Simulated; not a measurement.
# Computed properties of GdScO3

GdScO3:
```cif
data_GdO3Sc
_chemical_formula_sum 'Gd1 Sc1 O3'
_space_group_name_H-M_alt 'P 1'
_space_group_IT_number 1
_cell_length_a 3.97913
_cell_length_b 3.97913
_cell_length_c 3.97913
_cell_angle_alpha 90.000
_cell_angle_beta 90.000
_cell_angle_gamma 90.000
loop_
_space_group_symop_operation_xyz
  'x, y, z'
loop_
_atom_site_label
_atom_site_type_symbol
_atom_site_fract_x
_atom_site_fract_y
_atom_site_fract_z
_atom_site_occupancy
Gd1 Gd 0.00000 0.00000 0.00000 1
Sc1 Sc 0.50000 0.50000 0.50000 1
O1 O 0.00000 0.50000 0.50000 1
O2 O 0.50000 0.50000 0.00000 1
O3 O 0.50000 0.00000 0.50000 1
```
The run is spin-polarised; directions of the spins, atom by atom: ↑ 0 0 0 0.

Space group Pm-3m (No. 221), cubic perovskite; conventional cell a = 3.9791 Å, b = 3.9791 Å, c = 3.9791 Å, α = 90.00°, β = 90.00°, γ = 90.00°.

Method: PBEsol (plane waves, PAW). Geometry: relaxed at this level of theory. Other levels are named where they apply.

Cell and energy:

```yaml
volume_per_atom: 12.60 Å³
density: 6.59 g/cm³
Formation energy from the elements (no fitted shifts): -3.15 eV/atom
```

Electronic structure:

```yaml
band_gap: 1.16 eV (indirect)
valence_band_maximum: at Γ
conduction_band_minimum: at X (3 equivalent valleys)
smallest_direct_gap_on_the_standard_path: 1.19 eV
Hole effective mass, band 1 of 3 at the edge: 2.5 along [100], 2.5 along [110], 0.90 along [111] (mₑ)
Hole effective mass, band 2 of 3 at the edge: 2.5 along [100], 0.69 along [110], 0.90 along [111] (mₑ)
Hole effective mass, band 3 of 3 at the edge: 0.28 along [100], 0.39 along [110], 0.46 along [111] (mₑ)
```

Magnetism:

```yaml
magnetic_order: ferromagnetic
net_moment: 1.40 μB per atom
```

Mechanics:

```yaml
Bulk modulus (Birch–Murnaghan fit): 171 GPa
Pressure derivative B′: 4.3
Elastic constants (relaxed ions, GPa): C11 = 368, C12 = 72.0, C44 = 65.5
mechanical_stability: stable (all eigenvalues of C positive)
hill_bulk_and_shear_moduli: 171 and 91.5 GPa
Young's modulus: 233 GPa
Poisson's ratio: 0.27
debye_temperature_from_the_elastic_constants: 530 K
```

Dielectric response:

```yaml
Electronic dielectric constant ε∞ (DFPT): 6.37
Born charges (a third of the trace): Gd +4.59, Sc +3.98, O -2.86 e
```

Phonons:

```yaml
Highest zone-centre frequency (without LO–TO term): 706 cm⁻¹
zone_centre_stability: unstable, softest mode 203i cm⁻¹
```

The cell is a constructed one: a structure type filled with these elements; neither database checked (COD, Materials Project) lists it. COD files the formula under space group No. 62. Its standing as an ambient phase is unchecked. The PBEsol relaxation kept the symmetry of its start. The final state is ferromagnetic, chosen from 3 collinear starts compared on coarse meshes (ties went to the first, and starts can fall back to one state), not a proven ground state. The 4f shell is in the valence, and the state reached may lie above the lowest one. No Hubbard U is applied. The references are the lowest solids computed at this level, not always the standard phases (solids in place of the gases). Scalar-relativistic: spin–orbit coupling is off unless named, which matters more the heavier the elements.

Potentials: the earlier of the program's two PAW sets. The files were generated under PBE; for other functionals the program regenerates the frozen cores, and for LDA and PBEsol the local potential too.
